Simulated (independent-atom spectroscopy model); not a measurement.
Simulated ion backscattering from a thin film (Rutherford cross sections with L'Ecuyer screening, mean atomic weights, no energy loss or resonances); ideal resolution, and atoms about as light as the ion give no peak. Conditions: 2 MeV ⁴He ions, scattering angle 150°.

Task: Which composition gives this spectrum?

```csv
energy (keV),relative intensity
1145,5.3
1552,7.9
1829,100.0
```

In this model the signal per atom, relative to the largest, is 0.0356 for the peak at 1145, 0.158 for the peak at 1552, 1.00 for the peak at 1829.

A. Er₂Al₃Co₂
B. ErAlCo
C. Er₂AlCo₃
D. Er₂Al₃Co

Result: D. Assignments: 1145 Al, 1552 Co, 1829 Er. Intensity over signal per atom gives Al 5.3/0.0356 ≈ 150, Co 7.9/0.158 ≈ 50, Er 100.0/1.00 ≈ 100, in the ratio 3 : 1 : 2.
